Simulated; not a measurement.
Relaxed-ion elastic tensor of TiPbO3 (cubic perovskite, Pm-3m) in GPa (Voigt order), r²SCAN (plane waves, PAW); density 8.26 g/cm³, 12.19 Å³ per atom.

```tsv
	1	2	3	4	5	6
1	320	129	129	0.0	0.0	0.0
2	129	320	129	0.0	0.0	0.0
3	129	129	320	0.0	0.0	0.0
4	0.0	0.0	0.0	108	0.0	0.0
5	0.0	0.0	0.0	0.0	108	0.0
6	0.0	0.0	0.0	0.0	0.0	108
```

Is the crystal mechanically stable?

Yes: the smallest eigenvalue of C is 108 GPa.

Work out the Voigt, Reuss and Hill averages.

K_V = 193, K_R = 193, K_H = 193; G_V = 103, G_R = 103, G_H = 103 GPa.

Give Young's modulus, Poisson's ratio, Pugh's ratio and the universal anisotropy index.

E = 9KG/(3K + G) = 262 GPa; ν = 0.27; K/G = 1.87 (ductile by the Pugh limit of 1.75); A_U = 5G_V/G_R + K_V/K_R − 6 = 0.02.

Estimate the sound speeds and the Debye temperature.

v_l = √((K + 4G/3)/ρ) = 6320 m/s, v_t = √(G/ρ) = 3530 m/s, mean 3930 m/s; Θ = (h/k)(3n/4πV)^(1/3) v_m = 509 K.

Give the Zener ratio and Young's modulus along [100], [110] and [111].

A = 2C44/(C11 − C12) = 1.14; 1/E = S11 − 2(S11 − S12 − S44/2)Γ with Γ = 0, 1/4, 1/3 gives 246, 266, 274 GPa.

Solve the Christoffel equation for the three sound speeds along [100], [110], [111].

Eigenvalues of C_ijkl n_j n_l equal ρv². In km/s, slowest first: [100] 3.62, 3.62, 6.22; [110] 3.40, 3.62, 6.35; [111] 3.48, 3.48, 6.39.

This is a known high-temperature phase of the composition, computed here at zero pressure and temperature. The r²SCAN relaxation kept the symmetry of its start. At this level the phase is dynamically unstable (imaginary phonons). No spin polarisation was allowed. Scalar-relativistic: spin–orbit coupling is off unless named, which matters more the heavier the elements.

Potentials: the earlier of the program's two PAW sets.
